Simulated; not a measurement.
**BaZrO3: settings compared**

The command:

```bash
dft run input.yaml --threads 1 --pin off --max-ram 2560MiB --backend cpu --events-out ev --progress --plain --runs-dir out
```

input.yaml:

```yaml
crystal:
  lattice:
    - [4.278365, 0.0, 0.0]
    - [0.0, 4.278365, 0.0]
    - [0.0, 0.0, 4.278365]
  atoms:
    - { symbol: Ba, position: [0.0, 0.0, 0.0] }
    - { symbol: Zr, position: [0.5, 0.5, 0.5] }
    - { symbol: O, position: [0.5, 0.5, 0.0] }
    - { symbol: O, position: [0.0, 0.5, 0.5] }
    - { symbol: O, position: [0.5, 0.0, 0.5] }
  symmetry: { tolerance: 0.0003 }
kpoints:
  mp_grid: { grid: [4, 4, 4], shift: [0, 0, 0] }
magnetization:
  spin_polarized: false
scf:
  occupations: { method: fermi_dirac, width: 0.0637 }
hamiltonian:
  pseudopotentials: { kind: paw }
  xc: pbe
basis:
  ecutwfc: 420
output:
  forces: true
  stress: true
  eigenvalues: true
```

Origin of the cell: a known structure type with other elements, at an estimated volume, so it need not be a known compound.

Output of this run (shortened):

```
Pseudopotentials: kind: paw
Pseudopotential: Ba, paw, valence charge 10, recommended cutoff 420 eV (normal), Ba.paw
Pseudopotential: Zr, paw, valence charge 12, recommended cutoff 420 eV (normal), Zr.paw
Pseudopotential: O, paw, valence charge 6, recommended cutoff 420 eV (normal), O.paw
Functional definition: PBE
  exchange = pbe_x(kappa = kappa, mu = beta*pi^2/3)
  correlation = pbe_c(beta = beta)
Crystal: 5 atoms, lattice volume = 78.313 Å³
Basis set: ecut = 420 eV, 1551 PW (Γ), exchange–correlation on 60×60×60 points (8 copies of the dense FFT grid, shifted against one another)
Bands: 25, of which v1, the nominal top of the filled ones, is band 20 counted from 1 (19 counted from 0)
Symmetry: 48 space group operations
Space group: Pm-3m (ITA 221), of the structure as read, at distance tolerance 1.3e-3 Å
[… 7 lines left out …]
Initial density: superposition of atomic densities (neutral atoms: chi_scale 0, normalization atom), corrected by the library's trained network
Functional: x = pbe(κ = 0.804, μ = 0.219515), c = pbe(β = 0.066725)
SCF iter   1: F=—  HF=-11844.639826 eV  Δρ=5.99e-4  dr2=8.97e-5
SCF iter   2: F=—  HF=-11844.640062 eV  Δρ=5.01e-4  dr2=1.19e-4
SCF iter   3: F=—  HF=-11844.640090 eV  Δρ=1.88e-4  dr2=8.18e-6
SCF iter   4: F=—  HF=-11844.640117 eV  Δρ=8.18e-5  dr2=1.33e-6
SCF iter   5: F=-11844.640125 eV  HF=-11844.640125 eV  Δρ=1.53e-5  dr2=5.70e-8
SCF iter   6: F=-11844.640125 eV  HF=-11844.640125 eV  Δρ=1.39e-6  dr2=8.85e-10
SCF 1 converged in 6 iterations: F = -11844.640125 eV  dr2 = 8.85e-10
SCF converged after 6 iterations
Free energy (F): -11844.640125 eV
Harris-Foulkes:  -11844.640125 eV  (|F-HF|=9.13e-10)
Internal energy: -11844.640125 eV  (E = F + TS)
E sigma→0 (E₀):  -11844.640125 eV
Fermi energy:    10.617983 eV
--- Per-component energies (eV) ---
  E_band       = -125.254665
  E_kinetic    = 1026.509787
  E_local      = -2009.509058  (includes V_loc(G=0)·N_el)
  E_nonlocal   = 275.548066
  E_hartree    = 707.669607
  E_xc         = -554.210926
  E_vxc        = -612.932056  (∫ρ·V_xc dr)
  E_paw        = -8651.671220  (= ΣΔE_a)
  E_vpaw       = -220.217476  (= ΣTr[D̂ρ^β])
  E_aug_tail   = 0.007260  (compensation charges beyond the density's cutoff)
  E_ewald      = -2638.983642
  E_smearing   = -0.000000  (= −TS)
  Σ components = -11844.640125   (vs F -11844.640125, Δ=0.00e0)
--- Forces (eV/Å), atoms counted from 1 ---
  atom   1  Ba    -0.000000     0.000000    -0.000000
  atom   2  Zr     0.000000    -0.000000    -0.000000
  atom   3  O      0.000000    -0.000000    -0.000000
  atom   4  O      0.000000     0.000000     0.000000
  atom   5  O      0.000000    -0.000000     0.000000
  max |Σ_I F_I| component: 0.0 eV/Å
--- Stress (GPa, compression-positive) ---
       -4.966089       0.000000       0.000000
        0.000000      -4.966089      -0.000000
        0.000000       0.000000      -4.966089
  P = ⅓ Tr σ = -4.9661 GPa (-49.661 kbar)
```

The same input was run again with these changes:

1. `kpoints.mp_grid.shift` [0, 0, 0] → [0.5, 0.5, 0.5]
2. `basis.xc_grid` default → 4
3. `basis.ecutwfc` 420 → "550 eV"; `scf.convergence.dr2_threshold` default → 1.0e-09
4. `scf.algorithm` default → density_mixing

```
 run        end  SCF iterations  P (GPa)  max force component (eV/Å)  moment (μB)  ΔE(σ→0) (meV/atom)
base  converged               6    -4.97                       0.000            –                   0
   1  converged               6    -5.00                       0.000            –               -3.83
   2  converged               6    -4.97                       0.000            –               -0.01
   3  converged               8    -4.97                       0.000            –               -3.48
   4  converged               6    -4.97                       0.000            –                0.00
```

Energies are compared only where functional, datasets, charge and starting cell are the same.

The base run ran for 1.7 s of wall time on 1 CPU thread(s) of a shared host, from the program's own first density.
